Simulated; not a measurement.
The relaxed structure here is a generated cell of Cu: the first start was made by placing the elements on the sites of a structure type, and the end was not matched to a known phase here, so it may be hypothetical. Known forms of Cu include space group No. 225.

A relaxed structure of Cu. Space group Fddd (No. 70), AFLOW prototype A_oF8_70_a. Calculation: r2SCAN (plane waves to 500 eV, PAW, scalar-relativistic).

Space group Fddd, origin choice 1 (No. 70); a = 2.465 Å, b = 4.448 Å, c = 8.463 Å, α = 90.00°, β = 90.00°, γ = 90.00°

```
atom  site  symmetry       x       y       z
----  ----  --------  ------  ------  ------
Cu      8a       222  0.0000  0.0000  0.0000
```
(The calculation used a cell of 2 atoms; values per cell refer to that cell.)

```json
{
  "volume_per_atom": "11.60 Å³",
  "density": "9.10 g/cm³",
  "band_gap": "no gap (metallic)",
  "Density of states at the Fermi level": "about 0.35 states/eV/atom (0.05 eV Fermi–Dirac broadening, 22×22×22 k-mesh)",
  "shortest_distances": "Cu–Cu 2.46 Å",
  "k-mesh": "22×22×22"
}
```

No spin polarisation in the result.

The run could not lose the symmetry of its start: the end is stationary, and may be a saddle point rather than a minimum.

All atoms sit on sites fixed by symmetry, so only the cell could relax.
